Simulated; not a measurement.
## How far is this Li3Zn2 from the hull?

Level of theory: DFT PBE, scalar-relativistic, plane waves, PAW. All cells share a 420 eV cutoff and Γ-centred k meshes spaced at most about 0.3 Å⁻¹ (about 0.25 or finer for metals, 2π included). No spin polarisation.

The zero of energy is the elements' standard structures at the same level; no fitted shifts are applied.

Temperature and zero-point effects are left out.

The competitors are the elements and 4 reference phases of this chemical system (from databases or known types: Li3Zn, LiZn, LiZn13, LiZn3), relaxed at the same level; other known phases may be missing.

The candidate was reached from: random cell.

```yaml
crystal:
  lattice:
    - [2.71081, -3.98004, 0.00000]
    - [2.71081, 3.98004, 0.00000]
    - [0.00000, 0.00000, 4.19838]
  atoms:
    - { symbol: Li, position: [0.17011, 0.82989, 0.50000] }
    - { symbol: Li, position: [0.82989, 0.17011, 0.50000] }
    - { symbol: Li, position: [0.50000, 0.50000, 0.50000] }
    - { symbol: Zn, position: [0.75688, 0.75688, 0.00000] }
    - { symbol: Zn, position: [0.24312, 0.24312, 0.00000] }
```

Problem. Is it stable, and against what?

Solution. Not stable. Its formation energy is 0.034 eV/atom. The lowest competing mixture at this composition is this:

```csv
phase,space group,source,share of atoms,ΔE_f (eV/atom)
Li,-,element,0.2000,-0.0036
LiZn,Fd-3m (No. 227),COD,0.8000,-0.220
```

The lowest database cell of Li (-0.0036) lies slightly below the reference, hence the non-zero entry.

The mixture lies at -0.177 eV/atom, and the candidate lies 0.21 eV/atom above it. The candidate matches no cell in the subsets of the Crystallography Open Database and the Materials Project at hand. A phase this far over the hull is unlikely to be made.
